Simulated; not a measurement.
PaSb (antiNiAs structure)

Method: PBEsol, scalar-relativistic; collinear spin; PAW, 420 eV, Γ-centred 10×10×4 mesh, 0.05 eV Gaussian smearing. The datasets are the program's generated set soft_2.

```
Pa Sb
1.0
     4.03069    0.00000    0.00000
    -2.01534    3.49068    0.00000
     0.00000    0.00000    7.87414
Pa Sb
2 2
Direct
  0.33333 0.66667 0.25000
  0.66667 0.33333 0.75000
  0.00000 0.00000 0.00000
  0.00000 0.00000 0.50000
```

This is a trial structure: such lanthanide and actinide compounds mostly take the rock-salt structure.

Magnetic state: non-magnetic, site spin moments none.

The cell above was scaled in volume, and shape and atoms were relaxed at each volume within its symmetry. Energies are counted from the cell above.

```json
{"V (Å³/atom)": "26.589", "ΔE (meV/atom)": "12.48", "P from the stress (GPa)": "3.82"}
{"V (Å³/atom)": "27.143", "ΔE (meV/atom)": "2.90", "P from the stress (GPa)": "1.83"}
{"V (Å³/atom)": "27.697", "ΔE (meV/atom)": "0.00", "P from the stress (GPa)": "0.00"}
{"V (Å³/atom)": "28.251", "ΔE (meV/atom)": "3.15", "P from the stress (GPa)": "-1.76"}
{"V (Å³/atom)": "28.805", "ΔE (meV/atom)": "11.56", "P from the stress (GPa)": "-3.15"}
```

Question: Do the energies and the pressures agree? Compare −ΔE/ΔV between neighbouring points (1 meV/Å³ = 0.1602 GPa) with the mean of their pressures.

Answer: 
```
interval (Å³/atom)  −ΔE/ΔV (GPa)  mean P (GPa)
    26.59 to 27.14           2.8           2.8
    27.14 to 27.70           0.8           0.9
    27.70 to 28.25          -0.9          -0.9
    28.25 to 28.80          -2.4          -2.5
```
They differ by 0.07 GPa at most.

Question: What do the two routes give for V0, B0 and B0′?

Answer: A third-order Birch–Murnaghan fit of the energies: V0 = 27.67 Å³/atom, B0 = 87 GPa, B0′ = 4.9. A polynomial of P in ln V, with B = −dP/d ln V at P = 0: V0 = 27.69 Å³/atom, B0 = 91 GPa, B0′ = 4.1. B0′ isn't converged to its last digit.

B0·V0 = 86.7 GPa × 27.67 Å³ = 14.98 eV/atom sets the scale: near the minimum ΔE ≈ ½ B0 V0 x², with x = V/V0 − 1, and a pressure of 0.9 GPa squeezes the volume by about 1 %. At the ends of the curve: x = −3.9 % predicts 11.5 meV/atom and the run gives 12.5; x = +4.1 % predicts 12.5 meV/atom and the run gives 11.6. The curve is steeper than the parabola on the compressed side and flatter on the expanded side: the bulk modulus rises with pressure.

No spin–orbit coupling, a notable omission for heavy elements. The run wasn't fully tested for a lower electronic state. The starting moments died out; a magnetic state reached from other starts isn't excluded. The run is a metal.

Timing: of two of the runs behind this (inputs of 4 atoms), the shorter took 26 s of wall time and the longer 34 s, on 4 threads of Arm Neoverse V1. For example: PBEsol fixed-volume relaxation, 26 s. Launch command: `dft run input.yaml --threads 4 --pin off --max-ram 4096MiB --backend cpu --events-out ev --progress --plain --runs-dir out`. The hosts were shared, so the times are rough. The program was a development build.
